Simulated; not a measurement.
ZrSiO₄ (zircon type, space group I4_1/amd)

```yaml
crystal:
  lattice:
    - [-3.33879, 3.33879, 3.01197]
    - [3.33879, -3.33879, 3.01197]
    - [3.33879, 3.33879, -3.01197]
  atoms:
    - { symbol: O, position: [0.13587, 0.31965, 0.81621] }
    - { symbol: O, position: [0.61413, 0.93035, 0.68379] }
    - { symbol: O, position: [0.24656, 0.93035, 0.31621] }
    - { symbol: O, position: [0.50344, 0.31965, 0.18379] }
    - { symbol: O, position: [0.68035, 0.86413, 0.18379] }
    - { symbol: O, position: [0.06965, 0.75344, 0.68379] }
    - { symbol: O, position: [0.06965, 0.38587, 0.31621] }
    - { symbol: O, position: [0.68035, 0.49656, 0.81621] }
    - { symbol: Si, position: [0.50000, 0.50000, 0.00000] }
    - { symbol: Si, position: [0.25000, 0.75000, 0.50000] }
    - { symbol: Zr, position: [0.75000, 0.25000, 0.50000] }
    - { symbol: Zr, position: [0.00000, 0.00000, 0.00000] }
```

This relaxed cell (volume V₀) is scaled evenly in all directions, its shape held. The atoms relax within the cell's symmetry.

Method: PBE (plane waves to 420 eV, PAW, scalar-relativistic). k mesh 6×6×6 (Γ-centred), Fermi-Dirac smearing 0.05 eV. E stands for the smeared free energy. With the shape held, the modulus is that of even scaling; a crystal free to change shape is softer. The PAW data are the program's earlier set. ZrSiO4 is run without spin polarisation. ZrSiO4 was relaxed with its symmetry unable to fall. The zero of ΔE is the relaxed starting cell.

```tsv
V (Å³/atom)	ΔE (meV/atom)
10.520	29.3
10.655	18.3
10.789	10.1
10.923	4.4
11.058	1.1
11.192	0.0
11.326	1.0
11.461	4.0
11.595	8.8
11.729	15.3
11.864	23.4
```

### Question
What is the fitted pressure derivative B₀′?

### Answer
4.5.

### Question
What bulk modulus at fixed cell shape B₀ follows from a third-order Birch-Murnaghan fit?

### Answer
208 GPa. Check by three points about V = 11.192 Å³/atom, step 0.134: d²E/dV² ≈ (1.1 − 2·0.0 + 1.0) meV / 0.134² = 0.116 eV/Å⁶, and V·d²E/dV² × 160.2 = 209 GPa.

(Under strain, the slope of the energy per volume gives the stress and its curvature an elastic modulus.)
